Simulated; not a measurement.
A short materials screen. Relaxing one composition in several structure types shows which are competitive, which pressure would favour, and how volume and gap change with structure.

FeGe, P6/mmm hP6 serves as the reference. The reference is the lowest phase computed, which need not be the stable form in nature.

Levels of theory: energy: r²SCAN, total energy at 0 K with the change to a 700 eV cutoff added (comparable within one formula alone); volume per atom: r²SCAN, relaxed cell; gap: r²SCAN.

Started from generated or typed cells, with no claim that the phase is known: FeGe, WC type, P-6m2. No claim is made that these are known or stable phases: FeGe, P6/mmm hP6; FeGe, C2/m mS16. Magnetic states: FeGe, P6/mmm hP6 ferromagnetic, as set for this run; FeGe, WC type, P-6m2 ferromagnetic, the lowest of the collinear orders tried; FeGe, P2₁3 cP8 ferromagnetic, the lowest of the collinear orders tried; FeGe, C2/m mS16 ferromagnetic, as set for this run. Functionals of the SCAN family are commonly reported to give itinerant 3d magnets too large moments and volumes. No gap (0.00) means none at this level, which can close a small real gap. Spin–orbit coupling is left out unless named.

Definitions used: ΔE = E − E_ref; ΔV = V − V_ref; temperature scale ΔE/k_B = 11.605 K/meV × ΔE.

```
crystal                      E (eV/atom)  V (Å³/atom)  gap (eV)  ΔE (meV/atom)  ΔV (Å³/atom)  ΔE/k_B (K)
---------------------------  -----------  -----------  --------  -------------  ------------  ----------
FeGe, P6/mmm hP6, reference    −4394.392        14.79      0.00            0.0          0.00           0
FeGe, WC type, P-6m2           −4394.246        13.42      0.00          146.0         −1.37        1700
FeGe, P2₁3 cP8                 −4394.279        13.15      0.00          113.0         −1.64        1300
FeGe, C2/m mS16                −4394.372        14.17      0.00           11.0         −0.62         130
```

### Question
Check the column «ΔE (meV/atom)» against the rules: one row is wrong, and what depends on it inherits the slip. Find and correct it.

### Answer
The row of FeGe, C2/m mS16 shows 11.0. From its own inputs, ΔE = 1000 × (−4394.372 − (−4394.392)) = 20.0 meV/atom. Carried on: ΔE/k_B: 11.605 × 20.0 = 230 K. The other rows agree with the rules.

With the correction: By ΔE (lowest first): FeGe, P6/mmm hP6 (0.0 ± 5.0), FeGe, C2/m mS16 (20.0 ± 5.0), FeGe, P2₁3 cP8 (113.0 ± 5.0), FeGe, WC type, P-6m2 (146.0 ± 5.0). The ± follows from allowances picked for this note (energy 0.004 eV/atom, 3 meV/atom on the figure itself), carried to first order and added in quadrature, each row's own inputs moving alone; ≈ joins neighbours closer than their two ± added in quadrature.

Vibrational free energy is left out, and phases that were not computed could lie lower. Rows are a sample of the computed phases of this formula. Limits of the draw: a spread of over 30 meV/atom, none over 0.9 eV/atom above the reference, within 8 meV/atom of the lowest or within 3 meV/atom of a neighbour. As a rule kept out of such tables: 4f compounds, cells found unstable in the tests at hand, cells close to a higher symmetry, and runs set to a pressure or over 12 % in volume from the crystal's fullest run.
